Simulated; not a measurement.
YB2 (MoSi2 or CaC2 type, I4/mmm) at seven volumes, PBEsol (plane waves, PAW), shape and atoms relaxed at each. One row is withheld.

| V (Å³/atom) | P (GPa) |
|---|---|
| 10.946 | 14.57 |
| 11.307 | 8.96 |
| 11.668 | ? |
| 12.029 | 0.01 |
| 12.390 | -3.54 |
| 12.751 | -6.65 |
| 13.112 | -9.29 |

**Question.** Fit the shown pressures and predict the withheld one.

**Answer.** P = (3/2)B₀(x^(7/2) − x^(5/2))[1 + (3/4)(B′ − 4)(x − 1)] with x = (V₀/V)^(2/3). Least squares on the six rows gives V₀ = 12.030 Å³/atom, B₀ = 128 GPa, B′ = 3.96. At V = 11.668, x = 1.0206 and P = 4.15 GPa. The run itself gave 4.15 GPa.

The cell is a constructed one: a structure type filled with these elements; neither database checked (COD, Materials Project) lists it. COD files the formula under space group No. 191, so this cell is another polymorph or a model. Whether it is the stable phase at ambient conditions was not checked. The cell was relaxed with PBEsol under the symmetry of its start. At this level the phase is dynamically unstable (imaginary phonons). The run is not spin-polarised.

Potentials: the earlier of the program's two PAW sets. The files were generated under PBE; for other functionals the program regenerates the frozen cores, and for LDA and PBEsol the local potential too.
